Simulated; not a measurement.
Tetradymite As₂Se₃, relaxed with r2SCAN+rVV10, was run under altered settings. All numbers are computed, without spin polarisation but where a row says otherwise.

```xyz
5
Lattice="1.8857 1.0887 9.3554 -1.8857 1.0887 9.3554 0.0000 -2.1775 9.3554" Properties=species:S:1:pos:R:3 pbc="T T T"
As    0.0000    0.0000   11.1054
As    0.0000    0.0000   16.9608
Se    0.0000    0.0000    6.1492
Se    0.0000    0.0000   21.9170
Se    0.0000    0.0000    0.0000
```

The base run's other keys:
```yaml
kpoints:
  mp_grid: { grid: [6, 6, 6] }
hamiltonian:
  xc: pbe
scf:
  occupations: { method: fixed }
  n_extra_bands: 5
```

It takes 7 iterations with 2281 plane waves at 420 eV and 32 k points, and leaves a mean stress of +2.21 GPa. The gap over this mesh is 0.388 eV. It ran on 4 threads of Arm Neoverse N1, with other jobs on the host.

Outcomes, with energy and stress as changes against the base:
```tsv
setting	outcome	ΔF (meV/atom)	Δ mean stress (GPa)	gap on the mesh (eV)	iterations	wall time
scf.occupations: tetrahedron	converged, warned	0.0	–	0.388	7	4.1 s
hamiltonian.xc: pbesol	converged	–	-3.27	0.329	7	4.6 s
scf.mixing.ndim: 1	converged	0.0	0.00	0.388	18	6.8 s
basis.xc_grid: 1	converged	0.0	0.00	0.388	7	4.4 s
scf.convergence.dr2_threshold: 1e-12	converged	0.0	0.00	0.388	13	6.2 s
scf.mixing.preconditioner: none	converged	0.0	0.00	0.388	7	4.5 s
scf.occupations: methfessel_paxton 0.2	converged	+0.2	0.00	0.388	7	4.2 s
hamiltonian.dispersion: d3bj	converged	-386	-2.74	0.388	7	4.4 s
basis.xc_grid: 3	converged	0.0	0.00	0.388	7	4.5 s
basis.ecutwfc: 350	converged, warned	+2.1	+0.01	0.388	7	3.2 s
scf.occupations: methfessel_paxton 0.05	converged	0.0	0.00	0.388	7	4.1 s
basis.ecutwfc: -100	refused	–	–	–	–	0.07 s
```
A dash marks a value that wasn't obtained or can't be compared. Stress is positive in compression. The base took 6.3 s.

- Warned: band table not solved further, tetrahedron derivatives may miss energy slope.
- hamiltonian.xc: pbesol. The mean stress moves by -3.27 GPa and the gap on the mesh by -0.059 eV (to 0.329). It's another functional on the same cell, so totals aren't comparable.
- hamiltonian.dispersion: d3bj. The free energy moves by -386 meV an atom, the mean stress by -2.74 GPa and the gap on the mesh by 0.000 eV (to 0.388). A pairwise correction adds to energy, forces and stress and leaves the bands alone.
- basis.ecutwfc: 350. 1709 plane waves in place of 2281. The free energy moves by +2.1 meV an atom, the mean stress by +0.01 GPa and the gap on the mesh by 0.000 eV (to 0.388). The basis is too small: these are errors of the cutoff. Warned: cutoff below recommended.
- basis.ecutwfc: -100. The input is refused before any iteration. Error: invalid value for `basis.ecutwfc`: must be finite and > 0; got -100 eV

Within 1 meV an atom, 0.1 GPa and 0.005 eV of the base stay: scf.occupations: tetrahedron; scf.mixing.ndim: 1; basis.xc_grid: 1; scf.convergence.dr2_threshold: 1e-12; scf.mixing.preconditioner: none; scf.occupations: methfessel_paxton 0.2; basis.xc_grid: 3; scf.occupations: methfessel_paxton 0.05.

Spin-orbit coupling is left out.
